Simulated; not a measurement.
Q: YAl₂Si₂ in space group P-3m1 (No. 164; Si on 2d, Al on 2d, Y on 1a) is relaxed with DFT-PBEsol with PAW potentials. What lattice parameters of the conventional cell result?

A: a = 4.177 Å, c = 6.492 Å.

Q: Give the free coordinates with the occupied sites.

A: In one choice of origin and axes:

```csv
atom,site,symmetry,x,y,z
Si,2d,3m.,0.3333,0.6667,0.2575
Al,2d,3m.,0.6667,0.3333,0.3547
Y,1a,-3m.,0.0000,0.0000,0.0000
```

Q: Is it a metal or does it have a gap at this level?

A: No gap at this level.

The workflow started from an entry of the Crystallography Open Database (COD). Its standing as an ambient phase is unchecked. Symmetry was held in the PBEsol relaxation; whether a distortion lowers the energy is not shown. No spin polarisation was allowed. Scalar-relativistic: spin–orbit coupling is off unless named, which matters more the heavier the elements.

Potentials: the later of the program's two PAW sets.
